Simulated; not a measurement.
Given:

Zn₄Te₃S:
```
Zn4Te3S
1.0
    4.17778     0.00000     0.00000
    0.00000     4.17778     0.00000
    0.00000     0.00000    11.70709
Zn S Te
4 1 3
Direct
  0.50000   0.00000   0.89853
  0.00000   0.50000   0.10147
  0.50000   0.00000   0.36681
  0.00000   0.50000   0.63319
  0.00000   0.00000   0.00000
  0.50000   0.50000   0.23433
  0.00000   0.00000   0.50000
  0.50000   0.50000   0.76567
```

This is the PBEsol-relaxed structure.

Q: All from plane-wave PAW PBEsol, unless another level is named. Predict the electronic dielectric constant ε∞ (DFPT).

A: 8.54 (xx = yy), 8.47 (zz).

Q: Give the Born charges (a third of the trace).

A: Zn +1.85 to +2.12, S -2.50, Te -1.83 to -1.81 e.

Space group P-4m2. The start of the workflow was typed in or built on a structure type; neither database checked (COD, Materials Project) lists it. Whether it is the stable phase at ambient conditions was not checked. Symmetry was held in the PBEsol relaxation; whether a distortion lowers the energy is not shown. Scalar-relativistic: spin–orbit coupling is off unless named, which matters more the heavier the elements.

Potentials: the earlier of the program's two PAW sets. The files were generated under PBE; for other functionals the program regenerates the frozen cores, and for LDA and PBEsol the local potential too.
